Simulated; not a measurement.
AlB2 (space group P6/mmm)

```yaml
crystal:
  lattice:
    - [3.00770, 0.00000, 0.00000]
    - [-1.50385, 2.60475, 0.00000]
    - [0.00000, 0.00000, 3.28931]
  atoms:
    - { symbol: Al, position: [0.00000, 0.00000, 0.00000] }
    - { symbol: B, position: [0.66667, 0.33333, 0.50000] }
    - { symbol: B, position: [0.33333, 0.66667, 0.50000] }
```

The slice is a (-1 1 0 2) plane (indices of the conventional cell) through the point (0.000, 0.000, 0.000) (fractional), spanned by u = [110] and v = [1 -1 1] in vectors of this cell: u (3.01 Å) and v (6.16 Å, at 90° to u). It covers one period; positions are fractions (u, v).

The numbers are results of PBE (plane waves to 420 eV, PAW, scalar-relativistic), not measurements. k mesh 18×18×14. Inside the PAW spheres the values are not all-electron values, and peaks at nuclei hang on which shells count as valence. AlB2 was relaxed with its symmetry unable to fall. The PAW data are the program's earlier set.

**Question.** Predict the map of the electrostatic potential energy of an electron, from the cell's mean on the slice.

**Answer.** 
```
|xxxxxxxx00338899883300xxxxxx|
|xxxxxx000055889988550000xxxx|
|xxxx0000337799999977330000xx|
|0000003366889999998866330000|
|3344667788888888888888776644|
|7777889999887766778899998877|
|5566779999776655667799997766|
|0000447788776655667788774400|
|xxxx0044777766666677774400xx|
|xxxxxx226677777777776622xxxx|
|xxxxxx116688888888886611xxxx|
|xxxxxx337788999999887733xxxx|
|xx00226688999999999988662200|
|0011447799999999999999774411|
|xx00226688999999999988662200|
|xxxxxx337788999999887733xxxx|
|xxxxxx116688888888886611xxxx|
|xxxxxx226677777777776622xxxx|
|xxxx0044777766666677774400xx|
|0000447788776655667788774400|
|5566779999776655667799997766|
|7777889999887766778899998877|
|3344667788888888888888776644|
|0000003366889999998866330000|
|xxxx0000337799999977330000xx|
|xxxxxx000055889988550000xxxx|
|xxxxxxxx00338899883300xxxxxx|
|xxxxxxxx00337799773300xxxxxx|
```
Scale: ten equal steps from -1.00 (start of '0') to 7.77 (end of '9'), in the order '0123456789'. Values: electrostatic potential energy of an electron, from the cell's mean, in eV. The map has 14 points along u (two characters each, u = 0 at the left) and 28 along v (v = 0 in the bottom row). Points within 0.7 Å of a nucleus are blanked (x), as the pseudised field means little there. Values under -1 eV are set to -1. The zero, the cell's mean, hangs on the PAW cores.
